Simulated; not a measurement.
# W2C (CdI2 type, space group P-3m1), scan of one atom of the cell

Relaxed W₂C (CdI2 type, space group P-3m1):

```
CELL_PARAMETERS angstrom
      3.03475     0.00000     0.00000
     -1.51737     2.62817     0.00000
      0.00000     0.00000     4.65634
ATOMIC_POSITIONS crystal
  C  0.00000 0.00000 0.00000
  W  0.33333 0.66667 0.25517
  W  0.66667 0.33333 0.74483
```

In each cell atom 3 (W, nearest neighbour C at 2.117 Å; its periodic images, 3.0 Å or more away, move with it) moves by s·(0.707, 0.707, 0.000) (along Cartesian [110]), the rest being held.

These are PBE-D3(BJ) (plane waves to 420 eV, PAW, scalar-relativistic) values and carry that method's errors. k mesh 14×14×8 (Γ-centred), Fermi-Dirac smearing 0.05 eV. Energies are smeared free energies. Compression counts positive. With partly filled bands, energies and forces of such displacements shift with the k mesh and the smearing. F∥ is the force on the atom along that direction. F⊥ is the part of the force across the line. Its 0.055 eV/Å at s = 0 comes from the k mesh: the structure was relaxed on a denser one (18×18×10), where the forces vanish. Spin-orbit coupling is left out, though W is heavy. W2C is run without spin polarisation. W2C was placed on the CdI2 prototype; in this space group it isn't among the measured cells at hand, so whether it has been observed is unchecked. W2C was relaxed with its symmetry unable to fall. ΔE is measured from the undisplaced structure.

```json
[
 {"s (Å)": "-0.420", "ΔE (meV/cell)": "1200", "P (GPa)": "16.1", "|F⊥| (eV/Å)": "4.044", "F∥ (eV/Å)": "6.492"},
 {"s (Å)": "-0.336", "ΔE (meV/cell)": "725", "P (GPa)": "10.1", "|F⊥| (eV/Å)": "2.511", "F∥ (eV/Å)": "4.855"},
 {"s (Å)": "-0.252", "ΔE (meV/cell)": "382", "P (GPa)": "5.6", "|F⊥| (eV/Å)": "1.395", "F∥ (eV/Å)": "3.350"},
 {"s (Å)": "-0.168", "ΔE (meV/cell)": "157", "P (GPa)": "2.4", "|F⊥| (eV/Å)": "0.629", "F∥ (eV/Å)": "2.016"},
 {"s (Å)": "-0.084", "ΔE (meV/cell)": "37", "P (GPa)": "0.6", "|F⊥| (eV/Å)": "0.193", "F∥ (eV/Å)": "0.894"},
 {"s (Å)": "0.000", "ΔE (meV/cell)": "0", "P (GPa)": "0.0", "|F⊥| (eV/Å)": "0.055", "F∥ (eV/Å)": "0.000"},
 {"s (Å)": "0.084", "ΔE (meV/cell)": "33", "P (GPa)": "0.6", "|F⊥| (eV/Å)": "0.202", "F∥ (eV/Å)": "-0.760"},
 {"s (Å)": "0.168", "ΔE (meV/cell)": "127", "P (GPa)": "2.1", "|F⊥| (eV/Å)": "0.570", "F∥ (eV/Å)": "-1.471"},
 {"s (Å)": "0.252", "ΔE (meV/cell)": "280", "P (GPa)": "4.6", "|F⊥| (eV/Å)": "1.153", "F∥ (eV/Å)": "-2.190"},
 {"s (Å)": "0.336", "ΔE (meV/cell)": "494", "P (GPa)": "8.0", "|F⊥| (eV/Å)": "1.927", "F∥ (eV/Å)": "-2.910"},
 {"s (Å)": "0.420", "ΔE (meV/cell)": "768", "P (GPa)": "12.1", "|F⊥| (eV/Å)": "2.824", "F∥ (eV/Å)": "-3.597"}
]
```

Derived quantities:

| Property | Result |
|---|---|
| Energy at s = 0.420 Å | 768 meV/cell |
| Force along the line at s = -0.420 Å | 6.49 eV/Å |
| Symmetry of the curve | not even: the negative side lies higher at ±0.420 Å |
| Shape of the curve | a single well with its minimum at or next to zero displacement |
| Force constant k = d²E/ds² at s = 0 (finite differences) | 9.66 eV/Å² |
| Harmonic estimate at the end of the scan | ½ks² = 852 meV/cell against the computed 768 meV/cell, so the well is softer than harmonic there |

The 11 points together took about 5 core-minutes (a rough figure).

(A displaced cell: forces are minus the slopes of the energy, force constants its curvatures, and phonons follow from these.)
